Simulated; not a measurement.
Cd2TeSe:
```xyz
4
Lattice="2.2230 1.2835 7.2591 -2.2230 1.2835 7.2591 0.0000 -2.5669 7.2591" Properties=species:S:1:pos:R:3 pbc="T T T"
Cd     0.0000     0.0000     0.1140
Cd     0.0000     0.0000    10.7781
Te     0.0000     0.0000    13.5865
Se     0.0000     0.0000     2.7432
```

Relaxed with PBEsol. Special points in fractions of this cell's reciprocal vectors: Γ (0.000, 0.000, 0.000); T (0.500, 0.500, 0.500); H2 (0.812, 0.188, 0.500); H0 (0.500, -0.188, 0.188); L (0.500, 0.000, 0.000); S0 (0.344, -0.344, 0.000); S2 (0.656, 0.000, 0.344); F (0.500, 0.000, 0.500).

Task: List the band energies nearest the valence-band maximum at these points for the unnamed program at the PBEsol level (PAW).

Result: In eV from the valence-band maximum; about four levels below and three above (degenerate sets whole), none deeper than 8.9 eV; points with the same levels are listed once.

| k | below | above |
|---|---|---|
| Γ | -1.17 -1.17 -0.30 0.00 0.00 | 0.15 2.06 4.97 4.97 |
| T | -1.06 -1.06 -0.18 -0.18 | 1.39 2.37 4.82 |
| H2 | -2.85 -2.48 -1.78 -1.47 | 3.11 3.33 4.39 |
| L | -2.40 -2.17 -1.94 -1.21 | 2.80 3.20 4.26 |
| S0 | -2.93 -2.45 -1.82 -1.48 | 3.06 3.61 4.38 |
| F | -2.19 -2.11 -0.97 -0.86 | 1.71 2.58 2.88 |

Space group R3m. The first step of the workflow began from a Materials Project structure, measured or hypothetical; the Crystallography Open Database copy checked does not list it. Its standing as an ambient phase is unchecked. Symmetry was held in the PBEsol relaxation; of distortions, only those at the zone centre were tested. Spin–orbit coupling is left out wherever it is not named.

Potentials: the later of the program's two PAW sets.
